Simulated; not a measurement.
A starting guess for Cd:

```xyz
2
Lattice="2.9800 0.0000 0.0000 -1.4900 2.5808 0.0000 0.0000 0.0000 5.6203" Properties=species:S:1:pos:R:3 pbc="T T T"
Cd     0.0000     1.7205     4.2152
Cd     1.4900     0.8603     1.4051
```

Task: What pressure does plane-wave PAW r²SCAN+D4 find here?

Result: -0.6 GPa.

Task: Cell and atoms are relaxed under the start's symmetry. What changes?

Result: The volume shrinks by 1.3 % and the energy changes by -1 meV/atom; space group P6_3/mmc. Structure at the end of this first relaxation, on a coarse k-mesh:
```xyz
2
Lattice="2.9754 0.0000 0.0000 -1.4877 2.5767 0.0000 0.0000 0.0000 5.5669" Properties=species:S:1:pos:R:3 pbc="T T T"
Cd     0.0000     1.7178     4.1752
Cd     1.4877     0.8589     1.3917
```

The cell was relaxed with r²SCAN+D4 under the symmetry of its start. The pairwise dispersion correction was not fitted to metals.

Potentials: the later of the program's two PAW sets.
